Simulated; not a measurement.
Cu$_{3}$Sn: a sublattice moved along a line

All numbers below come from DFT PBE, scalar-relativistic, plane waves, PAW. The runs took a 420 eV cutoff, a Γ-centred 14×14×14 mesh and Gaussian smearing (0.15 eV). No spin polarisation. Energies are free energies at this smearing, counted from the undisturbed cell; pressure is positive in compression.

Reference structure (relaxed at this level; with this scan's settings it stands at 0.1 GPa; it needn't be the usual structure):

```xyz
4
Lattice="0.0000 3.0830 3.0830 3.0830 0.0000 3.0830 3.0830 3.0830 0.0000" Properties=species:S:1:pos:R:3 pbc="T T T"
Cu    3.0830    3.0830    3.0830
Cu    4.6245    4.6245    4.6245
Cu    1.5415    1.5415    1.5415
Sn    0.0000    0.0000    0.0000
```

Every Cu atom is moved by x along the Cartesian unit vector (1.000, 0.000, 0.000); the cell and all other atoms stay fixed. The cell is metallic on the mesh throughout.

```csv
x (Å),ΔE (meV/cell)
-0.2000,135.5
-0.1000,33.7
0.0000,0.0
0.1500,76.1
```

Question: Predict the pressure (GPa) at each point.

Answer:
```tsv
x (Å)	pressure (GPa)
-0.2000	1.4
-0.1000	0.4
0.0000	0.1
0.1500	0.8
```

Time and hardware: 4 of the runs behind this (PBE single point; inputs of 4 atoms) took 12 to 48 s of wall time each, on one thread (processor not recorded). The program was a development build.
